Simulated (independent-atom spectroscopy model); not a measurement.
**X-ray reflectivity of ZrO₂ / Si**

Model calculation of the specular X-ray reflectivity by Parratt recursion with Névot-Croce roughness and Henke factors; no beam divergence or background; θ is the grazing angle of incidence, not 2θ. Photon energy 8047.8 eV; layers from the top.

```tsv
layer	density (g/cm³)	thickness (nm)	roughness of its top (nm)
ZrO₂	5.31	3.73	0.29
Si	2.33	substrate	0.48
```

```csv
θ (°),log₁₀ R
0.1,-0.01
0.15,-0.02
0.2,-0.04
0.25,-0.49
0.3,-0.81
0.35,-1.03
0.4,-1.22
0.45,-1.38
0.5,-1.54
0.55,-1.70
0.6,-1.85
0.65,-2.00
0.7,-2.16
0.75,-2.32
0.8,-2.48
0.85,-2.66
0.9,-2.84
0.95,-3.04
1,-3.24
1.05,-3.46
1.1,-3.68
1.15,-3.88
1.2,-4.04
1.25,-4.12
1.3,-4.12
1.35,-4.09
1.4,-4.05
1.45,-4.02
1.5,-4.01
1.55,-4.01
1.6,-4.02
1.65,-4.04
1.7,-4.08
1.75,-4.13
1.8,-4.19
1.85,-4.26
1.9,-4.35
1.95,-4.44
2,-4.54
2.05,-4.65
```

The reflectivity stays below one half from 0.25° on. Away from its ends the grid shows 1 minimum deeper than 0.02 in log₁₀ R, and log₁₀ R is -4.6 at 2.05°.
